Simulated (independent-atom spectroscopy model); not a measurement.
## Ion backscattering of CoCuS₄

Material: CoCuS₄, density 4.638 g/cm³ (from a DFT-relaxed cell). Simulated ion backscattering from a thin film (Rutherford cross sections with L'Ecuyer screening, mean atomic weights, no energy loss or resonances); ideal resolution, and atoms about as light as the ion give no peak.

Input settings:

```yaml
task: "rbs"
elements: ["Co", "Cu", "S"]
counts: [1, 1, 4]
density: 4.638   # g/cm^3
ion: "H"
ion_energy: 0.1   # MeV
scattering_angle: 165   # deg
```

Conditions: 0.1 MeV ¹H ions, scattering angle 165°.

```
energy (keV)  assignment  relative intensity  kinematic factor  cross section (b/sr)
        88.4           S               100.0            0.8838                  33.6
        93.5          Co                69.8            0.9350                  93.8
        94.0          Cu                80.2            0.9396                   108
```
